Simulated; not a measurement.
Ni:
```xyz
2
Lattice="2.4455 0.0000 0.0000 -1.2227 2.1178 0.0000 0.0000 0.0000 4.0774" Properties=species:S:1:pos:R:3 pbc="T T T"
Ni     0.0000     1.4119     1.0193
Ni     1.2227     0.7059     3.0580
```
The run started spin-polarised and ended ferromagnetic.

Relaxed with r²SCAN.

Task: Tabulate the valence density and the electron localisation function along the shortest Ni–Ni contact (2.45 Å), r²SCAN in a plane-wave PAW code.

Result: 

| distance from Ni (Å) | density (e/Å³) | ELF |
|---|---|---|
| 0.24 | 36.29 | 0.94 |
| 0.37 | 18.73 | 0.79 |
| 0.49 | 8.24 | 0.50 |
| 0.61 | 3.41 | 0.29 |
| 0.73 | 1.47 | 0.20 |
| 0.86 | 0.72 | 0.17 |
| 0.98 | 0.46 | 0.17 |
| 1.10 | 0.37 | 0.22 |
| 1.22 | 0.34 | 0.25 |
| 1.35 | 0.37 | 0.22 |
| 1.47 | 0.46 | 0.17 |
| 1.59 | 0.72 | 0.17 |
| 1.71 | 1.47 | 0.20 |
| 1.83 | 3.41 | 0.29 |
| 1.96 | 8.24 | 0.50 |
| 2.08 | 18.73 | 0.79 |
| 2.20 | 36.29 | 0.94 |

The density is the valence pseudo-density with augmentation charge, so density and ELF within about 1 Å of a nucleus are not all-electron values.

Space group P6_3/mmc (hcp (Mg type)). The first step of the workflow began from a Materials Project structure, measured or hypothetical; the Crystallography Open Database files this formula in space group No. 194, but the cells were not matched. It is not the phase usual at ambient conditions (space group No. 225). Symmetry was held in the r²SCAN relaxation; whether a distortion lowers the energy is not shown. Spin order of the final state: ferromagnetic, chosen from 5 collinear starts compared on coarse meshes (ties went to the first, and starts can fall back to one state), not a proven ground state. Other orbital occupations within this spin state were not tried. For itinerant 3d metals, meta-GGAs of the SCAN family and hybrids are commonly reported to give too large moments.

Potentials: the earlier of the program's two PAW sets. The files were generated under PBE; for other functionals the program regenerates the frozen cores, and for LDA and PBEsol the local potential too.
